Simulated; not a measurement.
SnSe:
```yaml
crystal:
  lattice:
    - [0.00000, 3.02831, 3.02831]
    - [3.02831, 0.00000, 3.02831]
    - [3.02831, 3.02831, 0.00000]
  atoms:
    - { symbol: Sn, position: [0.00000, 0.00000, 0.00000] }
    - { symbol: Se, position: [0.50000, 0.50000, 0.50000] }
```

Relaxed with PBE.

Which orbitals make up the states near the Fermi level in plane-wave PAW PBE?

Within 0.5 eV of the Fermi level: Sn 5p 40 %, Se 4p 34 %, Sn 5s 16 %, Se 4s 7 %. Projections are on Löwdin-orthogonalised atomic valence shells; empty p or d shells of many metals are not among them.

Tabulate the density of states.

States/eV per cell of 2 atoms, in 0.25 eV bins, energy from the Fermi level.

```tsv
E (eV)	total	Se 4p	Sn 5p	Sn 5s
-7.85	0.77	0.26	0.01	0.49
-7.60	1.54	0.47	0.03	1.00
-7.35	1.81	0.50	0.04	1.20
-7.10	1.53	0.37	0.04	1.04
-6.85	1.07	0.24	0.03	0.72
-6.60	0.56	0.11	0.01	0.38
-6.35	0.27	0.05	0.00	0.19
-6.10	0.13	0.02	0.00	0.08
-5.85	0.08	0.01	0.00	0.05
-5.60	0.05	0.00	0.00	0.03
-5.35	0.20	0.10	0.08	0.01
-5.10	0.40	0.21	0.17	0.02
-4.85	0.59	0.32	0.24	0.02
-4.60	0.77	0.44	0.30	0.03
-4.35	0.92	0.54	0.34	0.03
-4.10	1.12	0.68	0.39	0.04
-3.85	1.40	0.89	0.45	0.04
-3.60	1.79	1.18	0.54	0.04
-3.35	1.76	1.20	0.49	0.05
-3.10	1.76	1.23	0.44	0.06
-2.85	1.80	1.31	0.40	0.06
-2.60	1.86	1.40	0.35	0.07
-2.35	1.92	1.51	0.29	0.08
-2.10	1.64	1.32	0.19	0.10
-1.85	0.63	0.36	0.14	0.12
-1.60	0.75	0.42	0.16	0.15
-1.35	0.99	0.58	0.18	0.20
-1.10	1.64	1.04	0.21	0.35
-0.85	1.02	0.57	0.18	0.24
-0.60	0.71	0.38	0.13	0.17
-0.35	0.29	0.14	0.06	0.07
-0.10	0.04	0.02	0.02	0.01
0.15	0.07	0.01	0.04	0.01
0.40	0.26	0.04	0.17	0.01
0.65	0.59	0.07	0.42	0.02
0.90	0.95	0.10	0.71	0.02
1.15	1.32	0.13	1.03	0.02
1.40	1.48	0.15	1.18	0.02
1.65	1.38	0.18	1.08	0.03
1.90	1.25	0.21	0.93	0.03
2.15	1.20	0.23	0.86	0.03
2.40	1.19	0.25	0.83	0.03
2.65	1.20	0.28	0.81	0.03
2.90	1.28	0.30	0.81	0.03
3.15	1.85	0.38	0.92	0.03
3.40	1.47	0.36	0.86	0.02
3.65	2.71	0.63	1.41	0.02
3.90	1.96	0.51	1.06	0.01
4.15	1.21	0.38	0.64	0.01
4.40	1.07	0.34	0.56	0.01
4.65	1.16	0.33	0.55	0.00
```

Space group Fm-3m (rock salt). A made-up cell: these elements were put on the sites of a structure type; the Crystallography Open Database files this formula in space group No. 225, but the cells were not matched. It is not the phase usual at ambient conditions (space group No. 62). The cell was relaxed with PBE under the symmetry of its start; whether a distortion lowers the energy is not shown. Scalar-relativistic: spin–orbit coupling is off unless named, which matters more the heavier the elements.

Potentials: the later of the program's two PAW sets.
